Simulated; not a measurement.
NaYS₂:
```cif
data_NaS2Y
_chemical_formula_sum 'Y1 Na1 S2'
_space_group_name_H-M_alt 'P 1'
_space_group_IT_number 1
_cell_length_a 7.06673
_cell_length_b 7.06673
_cell_length_c 7.06673
_cell_angle_alpha 32.751
_cell_angle_beta 32.751
_cell_angle_gamma 32.751
loop_
_space_group_symop_operation_xyz
  'x, y, z'
loop_
_atom_site_label
_atom_site_type_symbol
_atom_site_fract_x
_atom_site_fract_y
_atom_site_fract_z
_atom_site_occupancy
Y1 Y 0.50000 0.50000 0.50000 1
Na1 Na 0.00000 0.00000 0.00000 1
S1 S 0.24213 0.24213 0.24213 1
S2 S 0.75787 0.75787 0.75787 1
```

Relaxed with the unnamed program at the PBE level (PAW). Indices refer to the conventional cell of R-3m, a = b = 3.985 Å, c = 20.045 Å, α = β = 90.00°, γ = 120.00°.

### Question
Simulate the powder diffraction pattern (Co Kα, λ = 1.79026 Å; lines above 1 %) up to 2θ = 90°.

### Answer
Simulated powder pattern, Co Kα, λ = 1.79026 Å (kinematic, ideal powder, no thermal factors, no anomalous dispersion; the 30 strongest lines at most, above 1 %, up to 2θ = 90°):

| 2θ (°) | d (Å) | I/Imax (%) | hkl |
|---|---|---|---|
| 15.40 | 6.682 | 49 | (0003) |
| 30.52 | 3.401 | 19 | (1 0 -1 1) |
| 31.08 | 3.341 | 3.8 | (0006) |
| 31.85 | 3.263 | 9.6 | (0 1 -1 2) |
| 36.72 | 2.842 | 100 | (1 0 -1 4) |
| 40.03 | 2.615 | 5.9 | (0 1 -1 5) |
| 47.93 | 2.204 | 11 | (1 0 -1 7) |
| 52.40 | 2.028 | 33 | (0 1 -1 8) |
| 53.40 | 1.992 | 33 | (1 1 -2 0) |
| 55.92 | 1.909 | 11 | (1 1 -2 3) |
| 62.19 | 1.733 | 2.4 | (1 0 -1 10) |
| 62.76 | 1.719 | 2.7 | (0 2 -2 1) |
| 63.08 | 1.711 | 3.9 | (1 1 -2 6) |
| 63.53 | 1.700 | 1.7 | (2 0 -2 2) |
| 64.80 | 1.670 | 5.4 | (0 0 0 12) |
| 66.55 | 1.631 | 17 | (0 2 -2 4) |
| 67.49 | 1.611 | 5.2 | (0 1 -1 11) |
| 68.78 | 1.585 | 1.4 | (2 0 -2 5) |
| 74.14 | 1.485 | 1.4 | (1 1 -2 9) |
| 74.56 | 1.478 | 3.1 | (0 2 -2 7) |
| 78.09 | 1.421 | 10 | (2 0 -2 8) |
| 84.11 | 1.336 | 1.2 | (0 0 0 15) |
| 85.20 | 1.322 | 1.2 | (0 1 -1 14) |
| 86.91 | 1.302 | 2.4 | (2 1 -3 1) |
| 87.59 | 1.293 | 1.4 | (1 2 -3 2) |
| 88.74 | 1.280 | 14 | (1 1 -2 12) |

The workflow started from an entry of the Crystallography Open Database (COD, 302 K). Its standing as an ambient phase is unchecked. Symmetry was held in the PBE relaxation; whether a distortion lowers the energy is not shown. No spin polarisation was allowed.

Potentials: the later of the program's two PAW sets.
